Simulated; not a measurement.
Ge₂Pt in space group Pnnm (No. 58; Ge on 4g, Pt on 2a) at seven volumes, the unnamed program at the PBE level (PAW), shape and atoms relaxed at each. One row is withheld.

| V (Å³/atom) | P (GPa) |
|---|---|
| 16.593 | 13.27 |
| 17.140 | 7.97 |
| 17.687 | 3.56 |
| 18.234 | 0.00 |
| 18.781 | -2.56 |
| 19.329 | ? |
| 19.876 | -4.75 |

Problem. Fit the shown pressures and predict the withheld one.

Solution. P = (3/2)B₀(x^(7/2) − x^(5/2))[1 + (3/4)(B′ − 4)(x − 1)] with x = (V₀/V)^(2/3). Least squares on the six rows gives V₀ = 18.258 Å³/atom, B₀ = 90.4 GPa, B′ = 9.80. At V = 19.329, x = 0.9627 and P = -3.85 GPa. The run itself gave -4.25 GPa.

The workflow started from a Materials Project entry (that database holds measured and hypothetical structures alike); the Crystallography Open Database files this formula in space group No. 58, but the cells were not matched. Whether it is the stable phase at ambient conditions was not checked. Symmetry was held in the PBE relaxation; its stability against distortions is not shown here. The run is not spin-polarised. Spin–orbit coupling is left out wherever it is not named.

Potentials: the later of the program's two PAW sets.
